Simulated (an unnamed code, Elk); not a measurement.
Core holes on Al in elemental Al

```
CELL_PARAMETERS angstrom
4.03993 0.00000 0.00000
0.00000 4.03993 0.00000
0.00000 0.00000 4.03993
ATOMIC_POSITIONS crystal
Al 0.00000 0.00000 0.00000
Al 0.50000 0.50000 0.00000
Al 0.50000 0.00000 0.50000
Al 0.00000 0.50000 0.50000
```

The cell is held at a set volume and isn't relaxed, so it needn't be at zero pressure.

All numbers are LDA results (scalar-relativistic) from Elk 11.2.3 (with local patches), with a Γ-centred 6×6×6 k mesh, Fermi–Dirac smearing of 0.082 eV, R·Kmax = 7, lmax = 8, sphere radii Al 2.42 bohr, no spin polarisation. Methods: all-electron APW+lo with Dirac cores.

Elk's basis wasn't converged run by run.

Part or all of an electron is taken from a core state of atom 1 (Al) and put into the lowest empty bands, so the cell stays neutral. The hole repeats at 4.0 Å and is shared by both spins, which makes its energy higher than that of a spin-polarised hole, most of all for deep s shells.

```tsv
hole	ground-state level below the Fermi level (eV)	ΔE per electron (eV)	level below the new Fermi level (eV)	valence charge drawn into the sphere (e)
0.50 in 2s	102.45	?	110.94	?
1.00 in 2s	102.45	110.83	118.98	0.856
```

(1) Fill in "valence charge drawn into the sphere (e)" for the row "0.50 in 2s".

(2) Fill in "ΔE per electron (eV)" for the row "0.50 in 2s".

(3) Which two entries should agree by Slater's transition-state argument, and do they?

(4) What does the unnamed code give on PAW files with a hole dataset, in the same cell and mesh (cutoff 420 eV, files made under PBE, valence without spin)?

(5) Replace the atom by Si (the equivalent core). How alike is the screening?

Results:

(1) 0.403.

(2) 106.67.

(3) The level at half a hole and the energy of the whole hole: 110.94 against 110.83 eV, a difference of 0.11 eV. The whole hole costs 8.4 eV more than the depth of the ground-state level.

(4) 2s 110.09 eV. 

(5) The sphere gains 1.004 e over the ground state, against 0.856 e of valence charge with the whole hole.

Wall times with 4 atoms in the input: unnamed code, 1.3 s, on one thread of Intel Xeon 6975P-C (Granite Rapids). Time covers all that its run computed. The hosts were shared with other jobs. The unnamed code was a development build.
